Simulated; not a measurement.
SiGe, first-principles data

SiGe:
```cif
data_Ge2Si2
_chemical_formula_sum 'Si2 Ge2'
_space_group_name_H-M_alt 'P63mc'
_space_group_IT_number 186
_space_group_name_Hall 'P 6c -2c'
_cell_length_a 3.91070
_cell_length_b 3.91070
_cell_length_c 6.45342
_cell_angle_alpha 90.000
_cell_angle_beta 90.000
_cell_angle_gamma 120.000
loop_
_atom_site_label
_atom_site_type_symbol
_atom_site_symmetry_multiplicity
_atom_site_Wyckoff_symbol
_atom_site_fract_x
_atom_site_fract_y
_atom_site_fract_z
_atom_site_occupancy
Si1 Si 2 b 0.33333 0.66667 0.37464 1
Ge1 Ge 2 b 0.33333 0.66667 0.00036 1
```

Space group P6_3mc (No. 186), wurtzite; conventional cell a = b = 3.9107 Å, c = 6.4534 Å, α = β = 90.00°, γ = 120.00°.

Method: HSE06 (plane waves, PAW). The cell and atoms are relaxed at this level. Other levels are named where they apply.

### Cell and energy

```json
{
  "volume_per_atom": "21.37 Å³",
  "density": "3.91 g/cm³"
}
```

### Electronic structure

```json
{
  "band_gap": "0.98 eV (indirect)",
  "valence_band_maximum": "at Γ",
  "conduction_band_minimum": "at M (3 equivalent valleys)",
  "smallest_direct_gap_on_the_standard_path": "1.08 eV",
  "Gap with spin–orbit coupling": "0.91 eV (at the special points and the edges found without it)"
}
```

### Mechanics

```json
{
 "Bulk modulus (Birch–Murnaghan fit)": "85.3 GPa",
 "Pressure derivative B′": "4.4"
}
```

### Charges

```json
{
  "bader_charges": "Si +0.28, Ge -0.28 e"
}
```

The first step of the workflow began from a Materials Project structure, measured or hypothetical; the Crystallography Open Database copy checked does not list it. Whether it is the stable phase at ambient conditions was not checked. Symmetry was held in the HSE06 relaxation; its stability against distortions is not shown here. The hybrid was solved on a coarse mesh, the path and, where they were found, the r²SCAN edge points; its band edges are the extreme levels among these. Spin–orbit coupling is left out wherever it is not named.

Potentials: the earlier of the program's two PAW sets. The files were generated under PBE; for other functionals the program regenerates the frozen cores, and for LDA and PBEsol the local potential too.
